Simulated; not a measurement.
**The Be–Br system**

These are results of DFT PBE, scalar-relativistic, plane waves, PAW, not measurements. Settings: cutoff 420 eV, Γ-centred meshes spaced at most about 0.3 Å⁻¹, and about 0.25 Å⁻¹ or finer for metals (2π included), Gaussian smearing. No spin polarisation.

Formation energies are uncorrected and refer to the elements' standard structures at the same level. The references include crystalline Br.

These are static total energies at zero pressure. Weakly bound directions are ill-defined at this level, which has no dispersion term (BeBr2 Ibam, BeBr3 P6_3/mmc). Kohn–Sham gaps at this level usually fall short of measured ones. The reference form of Br is held partly by dispersion forces, which this level lacks.

Database cells and invented structures were relaxed alike (other known phases may be missing); the table has the lowest at each composition (cells that fell apart into unbonded atoms are left out).

```
phase    lowest structure                            reached from  V (Å³/atom)  ΔE_f (eV/atom)  above hull (eV/atom)  gap on mesh (eV)
Be7Br     Fm-3m (No. 225)                             random cell         10.5           0.726                 0.922              0.00
 BeBr  P6_3/mmc (No. 194)  close-packed anion layers stacked ABAC         18.7           0.559                 1.341              0.00
BeBr2       Ibam (No. 72)                a Materials Project cell         34.3          -1.043                 0.000              5.17
BeBr3  P6_3/mmc (No. 194)                   La3Al type (P6_3/mmc)         40.7          -0.347                 0.435              0.00
```

On the hull of the phases computed: BeBr2.

BeBr3 in this cell would release 0.43 eV/atom by parting into 25.0 % Br + 75.0 % BeBr2 (shares of atoms). Be7Br in this cell would release 0.92 eV/atom by parting into 81.2 % Be + 18.8 % BeBr2 (shares of atoms). BeBr in this cell would release 1.34 eV/atom by parting into 25.0 % Be + 75.0 % BeBr2 (shares of atoms). Some candidate types were left out of the draw beforehand, so a known form may be missing.
